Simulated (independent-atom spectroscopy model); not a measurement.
# X-ray reflectivity of TiN / SrTiO₃

Calculated: specular X-ray reflectivity by Parratt recursion with Névot-Croce roughness and Henke factors; no beam divergence or background; θ is the grazing angle of incidence, not 2θ. Photon energy 17479.3 eV; layers from the top.

```csv
layer,density (g/cm³),thickness (nm),roughness of its top (nm)
TiN,4.69,7.29,0.59
SrTiO₃,5.12,substrate,0.23
```

```
θ (°)  log₁₀ R
  0.1    -0.02
 0.15    -0.52
  0.2    -1.64
 0.25    -2.16
  0.3    -2.50
 0.35    -2.82
  0.4    -3.17
 0.45    -3.51
  0.5    -3.77
 0.55    -3.94
  0.6    -4.13
 0.65    -4.40
  0.7    -4.72
 0.75    -5.00
  0.8    -5.13
 0.85    -5.25
  0.9    -5.46
 0.95    -5.80
    1    -6.22
 1.05    -6.41
  1.1    -6.39
 1.15    -6.50
  1.2    -6.80
 1.25    -7.41
  1.3    -8.15
 1.35    -7.69
  1.4    -7.54
 1.45    -7.70
  1.5    -8.16
```

The reflectivity stays below one half from 0.15° on. Away from its ends the grid shows 1 minimum deeper than 0.02 in log₁₀ R, and log₁₀ R is -8.2 at 1.5°.
